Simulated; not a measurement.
Crystals of one structure type (wurtzite) and one family of elements, relaxed and computed with LDA (plane waves, PAW).

| crystal | V (Å³/atom) | highest Γ mode, no LO–TO term (cm⁻¹) |
|---|---|---|
| BN | 5.75 | 1135 |
| AlN | 10.21 | 730 |
| GaN | 11.05 | 698 |
| BP | 11.32 | 818 |
| BAs | 13.23 | ? |
| GaAs | 21.97 | 270 |

**Question.** Fit a straight line to ln ω against ln V and predict the withheld value.

**Answer.** Least squares on the 5 shown rows: ln ω = -1.07 × ln V + (9.062), with a scatter of 16.1 %. For BAs this gives 544. The run itself gave 714, a miss of 23.8 % of that.

Not the usual ambient phase: BN, wurtzite; BP, wurtzite; BAs, wurtzite; GaAs, wurtzite. All cells were relaxed under the symmetry of their starts (and spin orders); stability against distortions was not tested throughout. Scalar-relativistic: spin–orbit coupling is off unless named, which matters more the heavier the elements.

Potentials: the earlier of the program's two PAW sets. The files were generated under PBE; for other functionals the program regenerates the frozen cores, and for LDA and PBEsol the local potential too.
